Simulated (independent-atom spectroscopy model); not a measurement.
Simulated: angle-resolved photoelectron peak ratio of a uniform film on a substrate, with effective attenuation lengths from TPP-2M inelastic mean free paths (nominal band gaps) corrected for elastic scattering by the single-scattering albedo, Dirac-Hartree-Slater cross sections, magic-angle geometry in the dipole approximation. Angles are from the surface normal. Film SiO₂ (2.02 g/cm³) on GaAs (5.32 g/cm³), photon energy 9251.7 eV, peaks Si 1s (film) and As 2s (substrate).

Attenuation lengths: 15.6 nm for the film peak in the film, 16.2 nm for the substrate peak in the film and 11.0 nm in the substrate.

Task: The model is R = R∞·[1 − exp(−d/(L_f cos θ))]/exp(−d/(L_s cos θ)), with L_f and L_s the lengths of the film and substrate peaks in the film, and R∞ = 0.8952 the ratio of the two bulk signals. How thick is the film?

```
emission angle (°)  film/substrate ratio
                 0                0.0573
                10                0.0582
                20                0.0611
                30                0.0665
                40                0.0755
                45                0.0821
                50                0.0907
                55                 0.102
```

Result: d = 0.97 nm. At normal emission 1 − exp(−d/L_f) = 0.0603 and exp(−d/L_s) = 0.942, which gives R ≈ 0.0573.
